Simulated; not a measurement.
### Question
Each is relaxed and computed with PBE (plane waves, PAW). Which is the only metal?
A. TaN, I4_1md (Ta on 4a, N on 4a)
B. TaGe, I4_1md (Ta on 4a, Ge on 4a)
C. GeS, P4/nmm (Ge on 2c, S on 2a)
D. GeSe, wurtzite

### Answer
B, TaGe, I4_1md (Ta on 4a, Ge on 4a). TaGe: metal; TaN: gap 0.57 eV (indirect); GeS: gap 0.53 eV (indirect); GeSe: gap 0.91 eV (indirect). Constructed cells (a structure type filled with these elements, in neither database checked): TaGe, I4_1md (Ta on 4a, Ge on 4a); TaN, I4_1md (Ta on 4a, N on 4a); GeS, P4/nmm (Ge on 2c, S on 2a); GeSe, wurtzite. Not the usual ambient phase: TaN, I4_1md (Ta on 4a, N on 4a); GeS, P4/nmm (Ge on 2c, S on 2a); GeSe, wurtzite. Weakly bound layers, chains or molecules computed without a dispersion correction, so cells and soft constants are ill determined: GeS, P4/nmm (Ge on 2c, S on 2a). All cells were relaxed under the symmetry of their starts (and spin orders); stability against distortions was not tested throughout. Rows with no word on spin ran without spin polarisation. Spin–orbit coupling is left out wherever it is not named.

Potentials: the later of the program's two PAW sets.
